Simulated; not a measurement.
A run. Input:

Input:
```yaml
crystal:
  lattice:
    - [4.8541885508, 0.0, 0.0]
    - [0.0, 4.8541885508, 0.0]
    - [0.0, 0.0, 3.2463938436]
  atoms:
    - { symbol: Zr, position: [0.0, 0.0, 0.0] }
    - { symbol: Zr, position: [0.5, 0.5, 0.5] }
    - { symbol: O, position: [0.3061796123, 0.3061796123, 0.0] }
    - { symbol: O, position: [0.8061796123, 0.1938203877, 0.5] }
    - { symbol: O, position: [0.1938203877, 0.8061796123, 0.5] }
    - { symbol: O, position: [0.6938203877, 0.6938203877, 0.0] }
kpoints:
  mp_grid: { grid: [4, 4, 5] }
hamiltonian:
  xc: hse06
  pseudopotentials: { kind: paw }
magnetization: { noncollinear: true, spin_orbit: true }
scf:
  n_extra_bands: 12
  occupations: { method: gaussian, width: 0.02 }
output:
  eigenvalues: true
  eigenstates:
    e_range: [-9.0, 15.9]
    kpoints:
      - [0.0, 0.0, 0.0]  # VBM
      - [0.0, -0.5, -0.5]  # CBM
      - [0.0, 0.0, 0.0]  # GAMMA
      - [0.0, 0.0, 0.5]  # Z
      - [0.5, 0.5, 0.0]  # M
      - [0.5, 0.5, 0.5]  # A
      - [0.0, 0.5, 0.5]  # R
      - [0.0, 0.5, 0.0]  # X
```

Output (shortened):

```
Pseudopotential: Zr, paw_fr, valence charge 12
Pseudopotential: O, paw_fr, valence charge 6
Functional definition: HSE06
non-collinear run that drives no moment, with spin-orbit …
Crystal: 6 atoms, lattice volume = 76.495 Å³
Basis set: ecut = 420 eV, 1495 PW (Γ)
Bands: 60, of which v1, the nominal top of the filled ones, is band 48 counted from 1 (47 counted from 0)
Symmetry: 16 space group operations + 16 with time reversal
k-points: 18 of 80
Projection manifold: j_resolved (fully-relativistic pseudo-atomic orbitals)
SCF iter   1: F=—  HF=-10649.777928 eV  |F-HF|=—  |Δ(HF+E_count)|=         —  Δρ=5.60e-2  dr2=2.53e0  dr2_m=0.00e0 (ungated)  ethr=1.00e-1  |M|=0.00e0 ∫|m|=0.00e0 μB  |m|>n=0.0e0 m-floor=0.0e0 τ_xc=0.0e0  β_m=0.30  ⟨swp⟩=3.0  Hψ=3932  notcnv=0
preconditioner: auto → none
SCF iter   2: F=—  HF=-10649.455690 eV  |F-HF|=—  |Δ(HF+E_count)|=   3.22e-1  Δρ=3.48e-2  dr2=6.52e-1  dr2_m=0.00e0 (ungated)  ethr=5.27e-3  |M|=0.00e0 ∫|m|=0.00e0 μB  |m|>n=0.0e0 m-floor=0.0e0 τ_xc=0.0e0  β_m=0.40  ⟨swp⟩=3.1  Hψ=2602  notcnv=0
SCF iter   3: F=—  HF=-10649.453904 eV  |F-HF|=—  |Δ(HF+E_count)|=   1.79e-3  Δρ=1.46e-2  dr2=1.28e-1  dr2_m=0.00e0 (ungated)  ethr=1.36e-3  |M|=0.00e0 ∫|m|=0.00e0 μB  |m|>n=0.0e0 m-floor=0.0e0 τ_xc=0.0e0  β_m=0.45  ⟨swp⟩=3.4  Hψ=2400  notcnv=0
iter 4 solved again at ethr=1.51e-5 eV; its pass at ethr=2.67e-4 eV (dr2=7.23e-3 eV) is discarded
SCF iter   4: F=—  HF=-10649.485948 eV  |F-HF|=—  |Δ(HF+E_count)|=   3.20e-2  Δρ=4.19e-3  dr2=8.03e-3  dr2_m=0.00e0 (ungated)  ethr=1.51e-5  |M|=0.00e0 ∫|m|=0.00e0 μB  |m|>n=0.0e0 m-floor=0.0e0 τ_xc=0.0e0  β_m=0.67  ⟨swp⟩=4.3  Hψ=5212  notcnv=0  defer=2
SCF iter   5: F=—  HF=-10649.488736 eV  |F-HF|=—  |Δ(HF+E_count)|=   2.79e-3  Δρ=1.46e-3  dr2=1.71e-3  dr2_m=0.00e0 (ungated)  ethr=1.51e-5  |M|=0.00e0 ∫|m|=0.00e0 μB  |m|>n=0.0e0 m-floor=0.0e0 τ_xc=0.0e0  β_m=0.62  ⟨swp⟩=3.9  Hψ=3319  notcnv=0
SCF iter   6: F=-10649.488204 eV  HF=-10649.488229 eV  |F-HF|=2.50e-5  |Δ(HF+E_count)|=   5.07e-4  Δρ=2.71e-4  dr2=3.88e-5  dr2_m=0.00e0 (ungated)  ethr=3.55e-6  |M|=0.00e0 ∫|m|=0.00e0 μB  |m|>n=0.0e0 m-floor=0.0e0 τ_xc=0.0e0  ⟨swp⟩=3.0  Hψ=2382  notcnv=0
SCF 1 stopped early in 6 iterations: F = -10649.488204 eV  dr2 = 3.88e-5
Crystal: 6 atoms, lattice volume = 76.495 Å³
Projection manifold: j_resolved (fully-relativistic pseudo-atomic orbitals)
Exchange kernel: α = 0.2500, screened, ω = 0.2079 Å⁻¹, Wigner–Seitz truncation, v(0) = 1041.8310 eV·Å³, q-mesh 4×4×5, nearest image of the exchange supercell L …
Frozen-core exchange: fock
SCF iter   1: F=—  HF=-10650.224646 eV  |F-HF|=—  |Δ(HF+E_count)|=         —  Δρ=1.31e-2  dr2=2.08e-1  dr2_m=0.00e0 (ungated)  ethr=8.08e-7  |M|=0.00e0 ∫|m|=0.00e0 μB  |m|>n=0.0e0 m-floor=0.0e0 τ_xc=0.0e0  β_m=0.30  ⟨swp⟩=6.8  Hψ=5468  notcnv=0
preconditioner: auto → none
SCF iter   2: F=—  HF=-10650.168930 eV  |F-HF|=—  |Δ(HF+E_count)|=   5.57e-2  Δρ=8.00e-3  dr2=3.52e-2  dr2_m=0.00e0 (ungated)  ethr=8.08e-7  |M|=0.00e0 ∫|m|=0.00e0 μB  |m|>n=0.0e0 m-floor=0.0e0 τ_xc=0.0e0  β_m=0.50  ⟨swp⟩=5.0  Hψ=4610  notcnv=0
SCF iter   3: F=—  HF=-10650.182045 eV  |F-HF|=—  |Δ(HF+E_count)|=   1.31e-2  Δρ=1.51e-3  dr2=1.14e-3  dr2_m=0.00e0 (ungated)  ethr=8.08e-7  |M|=0.00e0 ∫|m|=0.00e0 μB  |m|>n=0.0e0 m-floor=0.0e0 τ_xc=0.0e0  β_m=0.50  ⟨swp⟩=5.1  Hψ=4389  notcnv=0
SCF iter   4: F=—  HF=-10650.182064 eV  |F-HF|=—  |Δ(HF+E_count)|=   1.91e-5  Δρ=7.41e-4  dr2=1.93e-4  dr2_m=0.00e0 (ungated)  ethr=8.08e-7  |M|=0.00e0 ∫|m|=0.00e0 μB  |m|>n=0.0e0 m-floor=0.0e0 τ_xc=0.0e0  β_m=0.50  ⟨swp⟩=3.1  Hψ=3142  notcnv=0
SCF iter   5: F=—  HF=-10650.182006 eV  |F-HF|=—  |Δ(HF+E_count)|=   5.81e-5  Δρ=2.99e-4  dr2=3.86e-5  dr2_m=0.00e0 (ungated)  ethr=3.83e-7  |M|=0.00e0 ∫|m|=0.00e0 μB  |m|>n=0.0e0 m-floor=0.0e0 τ_xc=0.0e0  β_m=0.67  ⟨swp⟩=2.1  Hψ=1975  notcnv=0
SCF iter   6: F=-10650.182001 eV  HF=-10650.182001 eV  |F-HF|=8.34e-9  |Δ(HF+E_count)|=   5.55e-6  Δρ=3.89e-5  dr2=9.83e-6  dr2_m=0.00e0 (ungated)  ethr=6.09e-8  |M|=0.00e0 ∫|m|=0.00e0 μB  |m|>n=0.0e0 m-floor=0.0e0 τ_xc=0.0e0  ⟨swp⟩=3.0  Hψ=2238  notcnv=0
SCF 2 stopped early in 6 iterations: F = -10650.182001 eV  dr2 = 9.83e-6
hybrid outer 1: dexx = +3.158e-2 eV, tail = 3.74e-5 eV
Crystal: 6 atoms, lattice volume = 76.495 Å³
Projection manifold: j_resolved (fully-relativistic pseudo-atomic orbitals)
Exchange kernel: α = 0.2500, screened, ω = 0.2079 Å⁻¹, Wigner–Seitz truncation, v(0) = 1041.8310 eV·Å³, q-mesh 4×4×5, nearest image of the exchange supercell L …
Frozen-core exchange: fock
SCF iter   1: F=—  HF=-10650.181720 eV  |F-HF|=—  |Δ(HF+E_count)|=         —  Δρ=6.26e-5  dr2=3.73e-6  dr2_m=0.00e0 (ungated)  ethr=3.90e-7  |M|=0.00e0 ∫|m|=0.00e0 μB  |m|>n=0.0e0 m-floor=0.0e0 τ_xc=0.0e0  β_m=0.30  ⟨swp⟩=4.3  Hψ=2946  notcnv=0
preconditioner: auto → none
iter 2 solved again at ethr=2.22e-10 eV; its pass at ethr=7.17e-9 eV (dr2=1.06e-7 eV) is discarded
SCF iter   2: F=—  HF=-10650.181720 eV  |F-HF|=—  |Δ(HF+E_count)|=   8.83e-7  Δρ=2.19e-5  dr2=2.17e-7  dr2_m=0.00e0 (ungated)  ethr=2.22e-10  |M|=0.00e0 ∫|m|=0.00e0 μB  |m|>n=0.0e0 m-floor=0.0e0 τ_xc=0.0e0  β_m=0.48  ⟨swp⟩=3.1  Hψ=4910  notcnv=0
SCF iter   3: F=-10650.181721 eV  HF=-10650.181721 eV  |F-HF|=1.24e-8  |Δ(HF+E_count)|=   1.09e-6  Δρ=1.05e-5  dr2=4.16e-8  dr2_m=0.00e0 (ungated)  ethr=2.17e-10  |M|=0.00e0 ∫|m|=0.00e0 μB  |m|>n=0.0e0 m-floor=0.0e0 τ_xc=0.0e0  ⟨swp⟩=4.1  Hψ=3336  notcnv=0
SCF 3 converged in 3 iterations: F = -10650.181721 eV  dr2 = 4.16e-8
hybrid outer 2: dexx = +1.099e-6 eV, tail = 1.34e-7 eV, Δε = 1.50e-3 eV (about 8.85e-5 eV left of the loop's levels)
NSCF: frozen V_eff on 8 k-points
hybrid SCF converged: 2 outer / 9 inner (+6 warm-up), last move |dexx| = 1.10e-6 eV, tail = 1.34e-7 eV
Stability not checked (fock_operator)
Magnetization: |M| = 0.0000 μB,  M = (+0.0000, +0.0000, +0.0000) μB
Absolute magnetization: 0.0000 μB (∫|m|)
  site 0: m = (+0.0000, +0.0000, +0.0000) μB, |m| = 0.0000 μB  (R = 0.87 Å)
  site 1: m = (+0.0000, +0.0000, +0.0000) μB, |m| = 0.0000 μB  (R = 0.87 Å)
  site 2: m = (+0.0000, +0.0000, +0.0000) μB, |m| = 0.0000 μB  (R = 0.87 Å)
  site 3: m = (+0.0000, +0.0000, +0.0000) μB, |m| = 0.0000 μB  (R = 0.87 Å)
  site 4: m = (+0.0000, +0.0000, +0.0000) μB, |m| = 0.0000 μB  (R = 0.87 Å)
  site 5: m = (+0.0000, +0.0000, +0.0000) μB, |m| = 0.0000 μB  (R = 0.87 Å)
Free energy (F): -10650.181721 eV
Frozen-core exchange: fock
Harris-Foulkes:  -10650.181721 eV  (|F-HF|=1.24e-8)
Internal energy: -10650.181721 eV  (E = F + TS)
E sigma→0 (E₀):  -10650.181721 eV
Fermi energy:    10.734868 eV
--- Per-component energies (eV) ---
  E_band       = -341.961598
  E_kinetic    = 1376.490866
  E_local      = -2756.717227  (includes V_loc(G=0)·N_el)
  E_nonlocal   = 334.857599
  E_hartree    = 930.308879
  E_xc         = -499.269889
  E_vxc        = -607.450077  (∫ρ·V_xc dr)
  E_exx        = -141.523964  (= α·E_x^exact, valence–valence)
  E_paw        = -6521.712063  (= ΣΔE_a)
  E_vpaw       = -266.724341  (= ΣTr[D̂ρ^β])
  E_aug_tail   = 0.009921  (compensation charges beyond the density's cutoff)
  E_ewald      = -3371.740079
  E_core_change = -0.885764  (= ΣΔE_core)
  E_smearing   =  0.000000  (= −TS)
  E_closure    =  0.000000  (closes the sum)
  Σ components = -10650.181721   (vs F -10650.181721, Δ=-1.82e-12)
  [band-id]    e_kinetic+e_local+e_nonlocal+2·e_hartree+e_vxc+2·e_exx+e_vpaw+e_augmentation_tail = -341.963430   (vs E_band -341.961598, Δ=-1.83e-3)
--- Band table (eV; the first three rows and the last of 18) ---
  k-point 0: bands = ["-42.2845", "-42.2845", "-42.2449", "-42.2449", "-20.4033", "-20.4033", "-20.0475", "-20.0475", "-18.9221", "-18.9221", "-18.4055", "-18.4055", "-18.3131", "-18.3131", "-18.1545", "-18.1545", "-10.7193", "-10.7193", "-10.2446", …
  k-point 1: bands = ["-42.2608", "-42.2608", "-42.2286", "-42.2286", "-20.4044", "-20.4044", "-20.1435", "-20.1435", "-18.8067", "-18.8067", "-18.6546", "-18.6546", "-18.4382", "-18.4382", "-18.3118", "-18.3118", "-10.1994", "-10.1994", "-9.8245", "-9.8245", …
  k-point 2: bands = ["-42.2183", "-42.2183", "-42.2059", "-42.2059", "-20.4568", "-20.4568", "-20.3794", "-20.3794", "-18.9038", "-18.9038", "-18.8037", "-18.8037", "-18.5403", "-18.5403", "-18.3481", "-18.3481", "-9.6587", "-9.6587", "-9.5983", "-9.5983", …
  k-point 17: bands = ["-42.2119", "-42.2119", "-42.2119", "-42.2119", "-20.4212", "-20.4212", "-20.4212", "-20.4212", "-18.8697", "-18.8697", "-18.8697", "-18.8697", "-18.4381", "-18.4381", "-18.4381", "-18.4381", "-9.6777", "-9.6777", "-9.6777", "-9.6777", …
```

Cost: about 17 core-minutes (a rough figure) on shared cores.

The points marked VBM and CBM come from a semilocal run.

Space group P4_2/mnm (rutile). A made-up cell: these elements were put on the sites of a structure type; the Crystallography Open Database copy checked does not list it. It is not the phase usual at ambient conditions (space group No. 14). Symmetry was held in the HSE06 relaxation; its stability against distortions is not shown here. No spin polarisation was allowed.

Potentials: the later of the program's two PAW sets.

The program is a plane-wave DFT code.
